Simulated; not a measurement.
Input file for the program:

Input:
```yaml
crystal:
  lattice:
    - [2.7359534345, 0.0, 0.0]
    - [0.0, 2.7359534345, 0.0]
    - [0.0, 0.0, 3.8842804782]
  atoms:
    - { symbol: Ir, position: [0.0, 0.0, 0.0] }
    - { symbol: Mo, position: [0.5, 0.5, 0.5] }
kpoints:
  mp_grid: { grid: [15, 15, 11] }
basis: { xc_grid: 2 }
hamiltonian:
  xc: pbesol
  pseudopotentials: { paw: { folder: ./paw }, kind: paw }
scf:
  occupations: { method: gaussian, width: 0.1 }
relax:
  f_tol: 0.002
  max_steps: 60
  cell: { stress_tol: 0.015 }
output: { eigenvalues: true }
```

Output (shortened):

```
Pseudopotential: Ir, paw, valence charge 17
Pseudopotential: Mo, paw, valence charge 14
Functional definition: PBEsol
Crystal: 2 atoms, lattice volume = 29.076 Å³
Basis set: ecut = 420 eV, 569 PW (Γ), exchange–correlation on 40×40×54 points (8 copies of the dense FFT grid, shifted against one another)
Bands: 20, of which v1, the nominal top of the filled ones, is band 16 counted from 1 (15 counted from 0)
Symmetry: 16 space group operations
Space group: P4/mmm (ITA 123), of the structure as read, at distance tolerance 3.1e-5 Å
k-points: 216 of 2475
SCF iter   1: F=—  HF=-16699.991269 eV  |F-HF|=—  |Δ(HF+E_count)|=         —  Δρ=1.14e-1  dr2=5.94e0  ethr=3.10e-3  ⟨swp⟩=4.2  Hψ=16901  notcnv=0
preconditioner: auto → none
SCF iter   2: F=—  HF=-16699.258993 eV  |F-HF|=—  |Δ(HF+E_count)|=   7.32e-1  Δρ=8.04e-2  dr2=3.41e0  ethr=3.10e-3  ⟨swp⟩=2.2  Hψ=7387  notcnv=0  defer=64
SCF iter   3: F=—  HF=-16698.583546 eV  |F-HF|=—  |Δ(HF+E_count)|=   6.75e-1  Δρ=1.01e-2  dr2=2.19e-2  ethr=3.10e-3  ⟨swp⟩=2.6  Hψ=7526  notcnv=0  defer=64
SCF iter   4: F=—  HF=-16698.577750 eV  |F-HF|=—  |Δ(HF+E_count)|=   5.80e-3  Δρ=2.27e-3  dr2=6.79e-4  ethr=7.08e-5  ⟨swp⟩=2.3  Hψ=8958  notcnv=0  defer=47
SCF iter   5: F=—  HF=-16698.577941 eV  |F-HF|=—  |Δ(HF+E_count)|=   1.91e-4  Δρ=3.84e-4  dr2=3.60e-5  ethr=2.19e-6  ⟨swp⟩=2.3  Hψ=6737  notcnv=0  defer=47
SCF iter   6: F=—  HF=-16698.577934 eV  |F-HF|=—  |Δ(HF+E_count)|=   7.31e-6  Δρ=9.75e-5  dr2=2.46e-6  ethr=1.16e-7  ⟨swp⟩=2.0  Hψ=6574  notcnv=0  defer=47
SCF iter   7: F=-16698.577933 eV  HF=-16698.577933 eV  |F-HF|=1.95e-8  |Δ(HF+E_count)|=   5.12e-7  Δρ=1.54e-5  dr2=4.64e-8  ethr=3.23e-10  ⟨swp⟩=4.0  Hψ=18610  notcnv=0
SCF 1 converged in 7 iterations: F = -16698.577933 eV  dr2 = 4.64e-8
relax step   1: F+E_penalty+E_count = -16698.57793332 eV  Δ(F+E_penalty+E_count) = +0.000e0 eV  max|allowed force component| = 0.0 eV/Å  Δτ_max = 0.0000 Å  P = -0.161 GPa  Ω = 29.076 Å³  (7 SCF iters, dr2 threshold 1.00e-7 eV, accepted)
Crystal: 2 atoms, lattice volume = 29.035 Å³
iter 1 solved again at ethr=3.71e-9 eV; its pass at ethr=3.10e-3 eV (dr2=1.15e-6 eV) is discarded
SCF iter   1: F=—  HF=-16698.577933 eV  |F-HF|=—  |Δ(HF+E_count)|=         —  Δρ=9.22e-5  dr2=1.21e-6  ethr=3.71e-9  ⟨swp⟩=3.3  Hψ=24665  notcnv=0
preconditioner: auto → none
SCF iter   2: F=—  HF=-16698.577924 eV  |F-HF|=—  |Δ(HF+E_count)|=   8.41e-6  Δρ=4.06e-5  dr2=1.82e-7  ethr=3.71e-9  ⟨swp⟩=1.0  Hψ=4320  notcnv=0
iter 3 did not close the SCF: its close was put off for the readings that it lacked (scf_convergence_deferred on its scf_iter line)
SCF iter   3: F=-16698.577924 eV  HF=-16698.577924 eV  |F-HF|=4.73e-10  |Δ(HF+E_count)|=   6.80e-8  Δρ=5.22e-6  dr2=4.57e-9  ethr=5.87e-10  ⟨swp⟩=1.0  Hψ=4320  notcnv=0
iter 4 did not close the SCF: its close was put off for the readings that it lacked (scf_convergence_deferred on its scf_iter line)
SCF iter   4: F=-16698.577924 eV  HF=-16698.577924 eV  |F-HF|=2.36e-10  |Δ(HF+E_count)|=   1.82e-9  Δρ=1.14e-6  dr2=3.20e-10  ethr=1.48e-11  ⟨swp⟩=2.1  Hψ=6722  notcnv=0
iter 5 did not close the SCF: its close was put off for the readings that it lacked (scf_convergence_deferred on its scf_iter line)
SCF iter   5: F=-16698.577924 eV  HF=-16698.577924 eV  |F-HF|=0.00e0  |Δ(HF+E_count)|=  6.91e-11  Δρ=2.43e-7  dr2=6.48e-12  ethr=1.03e-12  ⟨swp⟩=2.8  Hψ=7416  notcnv=0
SCF iter   6: F=-16698.577924 eV  HF=-16698.577924 eV  |F-HF|=1.09e-11  |Δ(HF+E_count)|=  7.28e-12  Δρ=2.26e-8  dr2=6.12e-14  ethr=1.00e-12  ⟨swp⟩=1.0  Hψ=9504  notcnv=0
SCF 2 converged in 6 iterations: F = -16698.577924 eV  dr2 = 6.12e-14
relax step   2: F+E_penalty+E_count = -16698.57792423 eV  Δ(F+E_penalty+E_count) = +9.090e-6 eV  max|allowed force component| = 0.0 eV/Å  Δτ_max = 0.0000 Å  P = +0.317 GPa  Ω = 29.035 Å³  energy of the carried Pulay correction = +1.127e-5 eV  (6 SCF iters, …
Crystal: 2 atoms, lattice volume = 29.062 Å³
iter 1 solved again at ethr=1.33e-9 eV; its pass at ethr=3.10e-3 eV (dr2=4.12e-7 eV) is discarded
SCF iter   1: F=—  HF=-16698.577953 eV  |F-HF|=—  |Δ(HF+E_count)|=         —  Δρ=5.72e-5  dr2=4.59e-7  ethr=1.33e-9  ⟨swp⟩=3.0  Hψ=24574  notcnv=0
preconditioner: auto → none
SCF iter   2: F=—  HF=-16698.577944 eV  |F-HF|=—  |Δ(HF+E_count)|=   8.64e-6  Δρ=2.55e-5  dr2=7.33e-8  ethr=1.33e-9  ⟨swp⟩=1.1  Hψ=4477  notcnv=0
SCF iter   3: F=—  HF=-16698.577944 eV  |F-HF|=—  |Δ(HF+E_count)|=   2.36e-8  Δρ=3.48e-6  dr2=2.17e-9  ethr=2.37e-10  ⟨swp⟩=1.0  Hψ=4320  notcnv=0
SCF iter   4: F=—  HF=-16698.577944 eV  |F-HF|=—  |Δ(HF+E_count)|=  6.00e-10  Δρ=7.02e-7  dr2=1.22e-10  ethr=6.99e-12  ⟨swp⟩=2.0  Hψ=6562  notcnv=0
SCF iter   5: F=—  HF=-16698.577944 eV  |F-HF|=—  |Δ(HF+E_count)|=  2.55e-11  Δρ=1.49e-7  dr2=2.38e-12  ethr=1.00e-12  ⟨swp⟩=2.0  Hψ=6450  notcnv=0
SCF iter   6: F=-16698.577944 eV  HF=-16698.577944 eV  |F-HF|=3.64e-12  |Δ(HF+E_count)|=    0.00e0  Δρ=1.37e-8  dr2=2.51e-14  ethr=1.00e-12  ⟨swp⟩=4.0  Hψ=14354  notcnv=0
SCF 3 converged in 6 iterations: F = -16698.577944 eV  dr2 = 2.51e-14
relax step   3: F+E_penalty+E_count = -16698.57794435 eV  Δ(F+E_penalty+E_count) = -1.103e-5 eV  max|allowed force component| = 0.0 eV/Å  Δτ_max = 0.0000 Å  P =  0.000 GPa  Ω = 29.062 Å³  energy of the carried Pulay correction = +3.780e-6 eV  (6 SCF iters, accepted)
Crystal: 2 atoms, lattice volume = 29.062 Å³
iter 1 solved again at ethr=1.45e-8 eV; its pass at ethr=3.10e-3 eV (dr2=4.49e-6 eV) is discarded
SCF iter   1: F=—  HF=-16698.577950 eV  |F-HF|=—  |Δ(HF+E_count)|=         —  Δρ=8.98e-7  dr2=5.01e-11  ethr=1.45e-8  ⟨swp⟩=3.9  Hψ=31168  notcnv=0
preconditioner: auto → none
SCF iter   2: F=—  HF=-16698.577941 eV  |F-HF|=—  |Δ(HF+E_count)|=   8.98e-6  Δρ=5.46e-7  dr2=2.46e-11  ethr=1.00e-12  ⟨swp⟩=2.8  Hψ=8634  notcnv=0
SCF iter   3: F=—  HF=-16698.577941 eV  |F-HF|=—  |Δ(HF+E_count)|=  7.28e-12  Δρ=2.72e-7  dr2=3.62e-12  ethr=1.00e-12  ⟨swp⟩=1.0  Hψ=4320  notcnv=0
iter 4 did not close the SCF: its close was put off for the readings that it lacked (scf_convergence_deferred on its scf_iter line)
SCF iter   4: F=-16698.577941 eV  HF=-16698.577941 eV  |F-HF|=7.28e-12  |Δ(HF+E_count)|=  1.46e-11  Δρ=2.40e-8  dr2=5.62e-14  ethr=1.00e-12  ⟨swp⟩=1.0  Hψ=4320  notcnv=0
iter 5 did not close the SCF: its close was put off for the readings that it lacked (scf_convergence_deferred on its scf_iter line)
SCF iter   5: F=-16698.577941 eV  HF=-16698.577941 eV  |F-HF|=0.00e0  |Δ(HF+E_count)|=  7.28e-12  Δρ=7.58e-9  dr2=8.70e-15  ethr=1.00e-12  ⟨swp⟩=1.0  Hψ=4320  notcnv=0
iter 6 did not close the SCF: its close was put off for the readings that it lacked (scf_convergence_deferred on its scf_iter line)
SCF iter   6: F=-16698.577941 eV  HF=-16698.577941 eV  |F-HF|=7.28e-12  |Δ(HF+E_count)|=  3.64e-12  Δρ=2.62e-9  dr2=6.88e-16  ethr=1.00e-12  ⟨swp⟩=1.0  Hψ=4320  notcnv=0
iter 7 did not close the SCF: its close was put off for the readings that it lacked (scf_convergence_deferred on its scf_iter line)
SCF iter   7: F=-16698.577941 eV  HF=-16698.577941 eV  |F-HF|=7.28e-12  |Δ(HF+E_count)|=  7.28e-12  Δρ=7.08e-10  dr2=5.73e-17  ethr=1.00e-12  ⟨swp⟩=1.0  Hψ=4320  notcnv=0
SCF iter   8: F=-16698.577941 eV  HF=-16698.577941 eV  |F-HF|=3.64e-12  |Δ(HF+E_count)|=  1.09e-11  Δρ=1.72e-10  dr2=2.48e-18  ethr=1.00e-12  ⟨swp⟩=1.1  Hψ=9531  notcnv=0
SCF 4 converged in 8 iterations: F = -16698.577941 eV  dr2 = 2.48e-18
relax step   4: F+E_penalty+E_count = -16698.57794071 eV  Δ(F+E_penalty+E_count) = +3.640e-6 eV  max|allowed force component| = 0.0 eV/Å  Δτ_max = 0.0000 Å  P =  0.000 GPa  Ω = 29.062 Å³  stress off target by 1.11e-3 GPa  SCF on the basis re-selected at this …
basis re-selected at this cell: Δ(F+E_penalty+E_count) = +3.640e-6 eV, ΔP = +0.000 GPa vs the last step
the relaxation is at rest under the 16 symmetry operations that the run kept from its start: a minimum is not shown …
SCF converged after 8 iterations
Stability not checked: this state was not tested for a lower state beside it, because too few of the mixer's solves of this state at the end of the SCF gave a …
Free energy (F): -16698.577941 eV
Harris-Foulkes:  -16698.577941 eV  (|F-HF|=3.64e-12)
Internal energy: -16698.573877 eV  (E = F + TS)
E sigma→0 (E₀):  -16698.575909 eV
Entropy (-TS):   -0.004063 eV (-2.032 meV/atom)
Fermi energy:    23.589925 eV
--- Per-component energies (eV) ---
  E_band       = -134.324776
  E_kinetic    = 963.211537
  E_local      = -1884.253259  (includes V_loc(G=0)·N_el)
  E_nonlocal   = 342.518968
  E_hartree    = 682.303148
  E_xc         = -405.339480
  E_vxc        = -477.048362  (∫ρ·V_xc dr)
  E_paw        = -12283.979385  (= ΣΔE_a)
  E_vpaw       = -443.360348  (= ΣTr[D̂ρ^β])
  E_aug_tail   = 0.000393  (compensation charges beyond the density's cutoff)
  E_ewald      = -4113.510447
  E_core_change = 0.474648  (= ΣΔE_core)
  E_smearing   = -0.004063  (= −TS)
  E_closure    = 0.000000  (closes the sum)
  Σ components = -16698.577941   (vs F -16698.577941, Δ=0.00e0)
  [band-id]    e_kinetic+e_local+e_nonlocal+2·e_hartree+e_vxc+e_vpaw+e_augmentation_tail = -134.324776   (vs E_band -134.324776, Δ=-5.00e-8)
--- Forces (eV/Å), atoms counted from 1 ---
  atom   1  Ir     0.00000000     0.00000000     0.00000000
  atom   2  Mo     0.00000000     0.00000000     0.00000000
  max |Σ_I F_I| component: 0.0 eV/Å
--- Stress (GPa, compression-positive) ---
       -0.000677       0.000000       0.000000
        0.000000      -0.000677       0.000000
        0.000000       0.000000       0.001109
  P = ⅓ Tr σ = -0.0001 GPa (-0.001 kbar)
--- Band table (eV; the first three rows and the last of 216) ---
  k-point 0: bands = ["-68.8306", "-37.5294", "-25.6670", "-25.4262", "-25.4262", "-11.6732", "-11.0980", "-11.0980", "14.3029", "16.9038", "17.3403", "20.9522", "20.9522", "21.3806", "23.4323", "23.9989", "26.5630", "26.8449", "27.0889", "27.0889"]
  k-point 1: bands = ["-68.8305", "-37.5296", "-25.6659", "-25.4261", "-25.4261", "-11.6795", "-11.0985", "-11.0985", "14.4188", "16.9775", "17.3871", "21.0157", "21.0157", "21.2836", "23.4526", "23.8572", "26.1647", "26.8102", "26.8684", "26.8684"]
  k-point 2: bands = ["-68.8305", "-37.5303", "-25.6629", "-25.4258", "-25.4258", "-11.6962", "-11.1000", "-11.1000", "14.7529", "17.1892", "17.5231", "21.0169", "21.2019", "21.2019", "23.4335", "23.5092", "25.2212", "26.3049", "26.3049", "26.7154"]
  k-point 215: bands = ["-68.7913", "-37.3095", "-25.7711", "-25.7707", "-25.5851", "-11.9253", "-11.9251", "-11.5178", "18.0654", "18.9001", "19.4140", "19.4153", "20.6876", "20.7972", "22.1873", "24.6609", "25.3173", "28.1932", "31.2587", "33.3352"]
--- Relaxed structure (3 steps of the walk, 2 accepted, 1 SCFs on fresh bases) ---
  F+E_penalty+E_count = -16698.57794071 eV   max|allowed force component| = 0.0 eV/Å   (the final SCF, on the basis selected at the relaxed cell)
  cell:  # Å, volume = 29.0619 Å³
    - [2.7356569001987525, 0.0, 0.0]
    - [0.0, 2.7356569001987525, 0.0]
    - [0.0, 0.0, 3.8833026050482573]
  atoms:
    - { symbol: Ir, position: [0.0, 0.0, 0.0] }
    - { symbol: Mo, position: [0.5, 0.5, 0.5] }
```

Cost: very roughly 30 core-seconds on shared cores.

The start of the workflow was typed in or built on a structure type; neither database checked (COD, Materials Project) lists it. COD files the formula under space group No. 51. Whether it is the stable phase at ambient conditions was not checked. The PBEsol relaxation kept the symmetry of its start; its stability against distortions is not shown here. The run is not spin-polarised. Spin–orbit coupling is left out wherever it is not named.

Potentials: the earlier of the program's two PAW sets. The files were generated under PBE; for other functionals the program regenerates the frozen cores, and for LDA and PBEsol the local potential too.

The program is a plane-wave DFT code.
